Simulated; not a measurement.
CdCo₃N under pressure

All numbers below come from DFT PBEsol, scalar-relativistic, plane waves, PAW. Run with 420 eV cutoff, 10×10×10 k-mesh, Gaussian smearing of 0.10 eV, collinear spin.

The relaxed crystal:

```xyz
5
Lattice="3.7838 0.0000 0.0000 0.0000 3.7838 0.0000 0.0000 0.0000 3.7838" Properties=species:S:1:pos:R:3 pbc="T T T"
Cd    0.0000    0.0000    0.0000
Co    0.0000    1.8919    1.8919
Co    1.8919    0.0000    1.8919
Co    1.8919    1.8919    0.0000
N     1.8919    1.8919    1.8919
```

Cell and atoms are relaxed at each pressure within the symmetry of the start, at zero temperature, so transitions that lower the symmetry aren't seen. The k-mesh given is that at zero pressure and may differ at others. a, b and c are the lengths of the cell vectors above.

| P (GPa) | V (Å³/atom) | V/V0 | a (Å) | b (Å) | c (Å) |
| --- | --- | --- | --- | --- | --- |
| -2 | 10.94 | 1.009 | 3.796 | 3.796 | 3.796 |
| 0 | 10.83 | 1.000 | 3.784 | 3.784 | 3.784 |
| 2 | 10.74 | 0.991 | 3.772 | 3.772 | 3.772 |
| 5 | 10.60 | 0.978 | 3.756 | 3.756 | 3.756 |
| 10 | 10.39 | 0.959 | 3.731 | 3.731 | 3.731 |
| 20 | 10.02 | 0.924 | 3.686 | 3.686 | 3.686 |
| 40 | 9.43 | 0.870 | 3.613 | 3.613 | 3.613 |

What bulk modulus and pressure derivative fit these points?

A third-order Birch–Murnaghan fit gives B0 = 219 GPa and B0' = 4.0.

Cost: 7 of the runs behind this (inputs of 5 atoms) took 13 to 98 s of wall time each (median 29 s), on one thread of AMD EPYC 9R45 (Zen 5) or Arm Neoverse V1. Of these: PBEsol cell relaxation, 98 s. Launch command: `dft run input.yaml --threads 1 --pin off --max-ram 2560MiB --backend cpu --events-out ev --progress --plain --runs-dir out`. The hosts were shared, so the times are rough. The program was a development build.
